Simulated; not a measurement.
## Computed properties of Ga2Ni21B6

Ga2Ni21B6:
```
Ga2Ni21B6
1.0
    0.00000     5.18582     5.18582
    5.18582     0.00000     5.18582
    5.18582     5.18582     0.00000
Ga Ni B
2 21 6
Direct
  0.75000   0.75000   0.75000
  0.25000   0.25000   0.25000
  0.00000   0.00000   0.00000
  0.61772   0.61772   0.14683
  0.38228   0.38228   0.85317
  0.38228   0.85317   0.38228
  0.61772   0.14683   0.61772
  0.61772   0.61772   0.61772
  0.38228   0.38228   0.38228
  0.85317   0.38228   0.38228
  0.14683   0.61772   0.61772
  0.00000   0.00000   0.33715
  0.00000   0.00000   0.66285
  0.33715   0.66285   0.00000
  0.66285   0.33715   0.00000
  0.33715   0.00000   0.00000
  0.66285   0.00000   0.00000
  0.00000   0.33715   0.66285
  0.00000   0.66285   0.33715
  0.00000   0.33715   0.00000
  0.00000   0.66285   0.00000
  0.66285   0.00000   0.33715
  0.33715   0.00000   0.66285
  0.72611   0.72611   0.27389
  0.27389   0.27389   0.72611
  0.27389   0.72611   0.72611
  0.72611   0.27389   0.27389
  0.72611   0.27389   0.72611
  0.27389   0.72611   0.27389
```
The run is spin-polarised; directions of the larger spins, atom by atom (0 marks a small or no moment; the small ones together carry much of the net moment): 0 0 ↓ 0 0 0 0 0 0 0 0 0 0 0 0 0 0 0 0 0 0 0 0 0 0 0 0 0 0.

Space group Fm-3m (No. 225); conventional cell a = 10.3716 Å, b = 10.3716 Å, c = 10.3716 Å, α = 90.00°, β = 90.00°, γ = 90.00°.

Method: plane-wave PAW r²SCAN. Geometry: relaxed at this level of theory. Other levels are named where they apply.

**Cell and energy**

```json
{
 "volume_per_atom": "9.62 Å³",
 "density": "8.55 g/cm³",
 "Formation energy from the elements (no fitted shifts)": "-0.29 eV/atom"
}
```

**Electronic structure**

```json
{
 "electronic_character": "metallic (no gap)",
 "Density of states at the Fermi level": "0.51 states/eV per atom (mean over ±0.08 eV)"
}
```

**Magnetism**

```json
{
 "magnetic_order": "ferromagnetic",
 "net_moment": "0.06 μB per atom"
}
```

The workflow started from a Materials Project entry (that database holds measured and hypothetical structures alike); the Crystallography Open Database copy checked does not list it. Whether it is the stable phase at ambient conditions was not checked. The r²SCAN relaxation kept the symmetry of its start; its stability against distortions is not shown here. Magnetic state: ferromagnetic, not a proven ground state: the 2 collinear starts were the same order with all spins flipped and gave the same state, so no other order was compared. Other orbital occupations within this spin state were not tried. For itinerant 3d metals, meta-GGAs of the SCAN family and hybrids are commonly reported to give too large moments. The references are the lowest solids computed at this level, not always the standard phases. Spin–orbit coupling is left out wherever it is not named.

Potentials: the later of the program's two PAW sets.
